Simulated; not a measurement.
In PBE (plane waves, PAW), Zr₂SN₂ in the trigonal phase (P-3m1; Zr on 2d, S on 1a, N on 2d) relaxes to a = 3.627 Å, c = 6.450 Å. S has 6 nearest neighbours from 2.83 Å (octahedral); N has 4 nearest neighbours from 2.14 Å (tetrahedral). Against the elements it lies at -1.69 eV/atom, with no fitted shifts.

The Kohn–Sham gap is 0.60 eV (indirect). The valence maximum lies at Γ and the conduction minimum at K (2 equivalent valleys). The electron mass is 0.35, 0.35, 0.81 mₑ (principal values). The hole mass is 0.37, 0.47, 0.47 mₑ (principal values).

The bulk modulus is 156 GPa.

The workflow started from a Materials Project entry (that database holds measured and hypothetical structures alike); the Crystallography Open Database files this formula in space group No. 164, but the cells were not matched. Whether it is the stable phase at ambient conditions was not checked. The PBE relaxation kept the symmetry of its start; whether a distortion lowers the energy is not shown. The run is not spin-polarised. The references are the lowest solids computed at this level, not always the standard phases (solids in place of the gases). Spin–orbit coupling is left out wherever it is not named.

Potentials: the later of the program's two PAW sets.
